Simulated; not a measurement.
BeSe (zinc blende, space group No. 216) at seven volumes, r²SCAN (plane waves, PAW), scaled uniformly. One row is withheld.

| V (Å³/atom) | P (GPa) |
|---|---|
| 15.644 | 9.03 |
| 16.160 | 5.57 |
| 16.676 | 2.59 |
| 17.192 | 0.01 |
| 17.707 | ? |
| 18.223 | -4.14 |
| 18.739 | -5.81 |

Task: Fit the shown pressures and predict the withheld one.

Result: P = (3/2)B₀(x^(7/2) − x^(5/2))[1 + (3/4)(B′ − 4)(x − 1)] with x = (V₀/V)^(2/3). Least squares on the six rows gives V₀ = 17.195 Å³/atom, B₀ = 79.7 GPa, B′ = 3.84. At V = 17.707, x = 0.9806 and P = -2.21 GPa. The run itself gave -2.22 GPa.

Space group F-43m (zinc blende). Symmetry was held in the r²SCAN relaxation; phonons on a q-mesh show no instability.

Potentials: the later of the program's two PAW sets.
